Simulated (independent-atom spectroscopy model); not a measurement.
Simulated ion backscattering from a thin film (Rutherford cross sections with L'Ecuyer screening, mean atomic weights, no energy loss or resonances); ideal resolution, and atoms about as light as the ion give no peak. Conditions: 2 MeV ⁴He ions, scattering angle 150°.

Problem. Every element of the compound shows at least one peak. Which elements are present, and in what ratio?

```
energy (keV)  relative intensity
         169                0.91
         770                23.8
        1523                42.8
        1552               100.0
```

In this model the signal per atom, relative to the largest, is 0.00609 for the peak at 169, 0.0793 for the peak at 770, 0.857 for the peak at 1523, 1.00 for the peak at 1552.

Solution. Li₃MnCo₂O₆. Assignments: 169 Li, 770 O, 1523 Mn, 1552 Co. Intensity over signal per atom gives Li 0.91/0.00609 ≈ 150, O 23.8/0.0793 ≈ 300, Mn 42.8/0.857 ≈ 50, Co 100.0/1.00 ≈ 100, in the ratio 3 : 6 : 1 : 2.
